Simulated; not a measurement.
A relaxation computed with an electronic-structure code, from input to last step.

```yaml
crystal:
  lattice:
    - [0.0, 3.9789521843, 3.9789521843]
    - [3.9789521843, 0.0, 3.9789521843]
    - [3.7387135618, 3.7387135618, 0.2402386224]
  atoms:
    - { symbol: Na, position: [0.7493431311, 0.7493431311, 0.7519706067] }
    - { symbol: Na, position: [0.5006568689, 0.5006568689, 0.4980293933] }
    - { symbol: Pt, position: [0.125, 0.125, 0.125] }
    - { symbol: Pt, position: [0.625, 0.125, 0.125] }
    - { symbol: Pt, position: [0.125, 0.125, 0.625] }
    - { symbol: Pt, position: [0.125, 0.625, 0.125] }
basis:
  ecutwfc: 500
kpoints:
  mp_grid: { grid: [8, 8, 8] }
hamiltonian:
  xc: r2scan
scf:
  occupations: { method: gaussian, width: 0.1 }
output:
  forces: true
  stress: true
  eigenvalues: true
relax:
  adjacent_minimum: "off"
  f_tol: 0.008
  max_steps: 40
  cell: { stress_tol: 0.015, fix: [a, b, gamma] }
```

```bash
dft run input.yaml --threads 1 --pin off --max-ram 2560MiB --backend cpu --events-out ev --progress --plain --runs-dir out
```

Level of theory: DFT r2SCAN, scalar-relativistic, plane waves, PAW.

Of 4 frames 3 are shown, positions in Å and forces in eV/Å; the SCF threshold varies from step to step. Steps run on the plane waves of an earlier cell, with a Pulay correction in the pressure. The basis is chosen afresh for the last frame, the zero of the energies, and at times for earlier ones too; energy and pressure can step there, also at an unchanged geometry. Where two frames share a geometry here, they differ by under 2 meV/atom and 0.3 GPa.

```xyz
6
Lattice="0.0000 3.9790 3.9790 3.9790 0.0000 3.9790 3.7387 3.7387 0.2402" Properties=species:S:1:pos:R:3:forces:R:3 pbc="T T T" step=1 free_energy_over_end_meV_per_atom=0.01 pressure_GPa=-7.91
Na    5.7930    5.7930    6.1439    0.0012    0.0012   -0.0012
Na    3.8541    3.8541    4.1038   -0.0012   -0.0012    0.0012
Pt    0.9647    0.9647    1.0248    0.0000    0.0000    0.0000
Pt    0.9647    2.9542    3.0142    0.0000    0.0000    0.0000
Pt    2.8341    2.8341    1.1449    0.0000    0.0000    0.0000
Pt    2.9542    0.9647    3.0142    0.0000    0.0000    0.0000
6
Lattice="0.0000 3.9790 3.9790 3.9790 0.0000 3.9790 3.7361 3.7361 0.2429" Properties=species:S:1:pos:R:3:forces:R:3 pbc="T T T" step=2 free_energy_over_end_meV_per_atom=0.00 pressure_GPa=-7.78
Na    5.7915    5.7915    6.1454    0.0004    0.0004   -0.0004
Na    3.8523    3.8523    4.1056   -0.0004   -0.0004    0.0004
Pt    0.9644    0.9644    1.0251    0.0000    0.0000    0.0000
Pt    0.9644    2.9539    3.0146    0.0000    0.0000    0.0000
Pt    2.8324    2.8324    1.1465    0.0000    0.0000    0.0000
Pt    2.9539    0.9644    3.0146    0.0000    0.0000    0.0000
6
Lattice="0.0000 3.9790 3.9790 3.9790 0.0000 3.9790 3.7369 3.7369 0.2420" Properties=species:S:1:pos:R:3:forces:R:3 pbc="T T T" step=4 free_energy_over_end_meV_per_atom=0.00 pressure_GPa=-7.83
Na    5.7921    5.7921    6.1448    0.0002    0.0002   -0.0002
Na    3.8528    3.8528    4.1051   -0.0002   -0.0002    0.0002
Pt    0.9645    0.9645    1.0250    0.0000    0.0000    0.0000
Pt    0.9645    2.9540    3.0145    0.0000    0.0000    0.0000
Pt    2.8330    2.8330    1.1460    0.0000    0.0000    0.0000
Pt    2.9540    0.9645    3.0145    0.0000    0.0000    0.0000
```

The run took 2.9 min on 1 thread of Arm Neoverse V1 (shared host), peak memory 0.96 GiB.

Spin–orbit coupling is left out, which can shift energies with elements as heavy as these.